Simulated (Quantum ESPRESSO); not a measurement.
```
Ca2MgNP
1.0
    4.76604     0.00000     0.00000
    0.00000     4.17262     0.00000
    0.00000     0.00000     4.76604
Mg Ca P N
1 2 1 1
Direct
  0.50000   0.00000   0.50000
  0.00000   0.50000   0.50000
  0.50000   0.50000   0.00000
  0.00000   0.00000   0.00000
  0.50000   0.50000   0.50000
```
The cell was made here from a computed Materials Project entry: one of 3 Ca replaced by Mg, cell and atoms relaxed (PBE without dispersion, pw.x of a modified build of Quantum ESPRESSO, symmetry kept). The parent is Ca3PN in Pm-3m; whether this form has been observed was not checked. The swapped cell is a model, not a known phase. Stability against distortions was not tested.

A lattice sum over point charges, one formal value an element (Ca +2, P -3, N -3, Mg +2), with no Sternheimer factor, costs far less than a self-consistent run. Taken along the main axis of each site's self-consistent tensor, it gives:

```json
[
 {"site": "Mg (atom 1)", "V along that axis, point charges (a.u.)": "-0.132"},
 {"site": "Ca (atoms 2, 3)", "V along that axis, point charges (a.u.)": "-0.048"},
 {"site": "P (atom 4)", "V along that axis, point charges (a.u.)": "-0.007"},
 {"site": "N (atom 5)", "V along that axis, point charges (a.u.)": "0.047"}
]
```

How do the values of the PAW reconstruction of the field gradient on a scalar-relativistic PBE ground state (Quantum ESPRESSO, JTH datasets) compare?


| site | Vzz, PAW (a.u.) | PAW over point charges |
|---|---|---|
| Mg | -0.606 | 4.6 |
| Ca | -0.895 | 19 |
| P | -0.448 | 65 |
| N | 0.383 | 8.1 |
  Cores are frozen. Against all-electron runs on small test molecules, this scheme's |Vzz| missed by under 1 % on N. Mg, Ca, P had no test against all-electron runs.
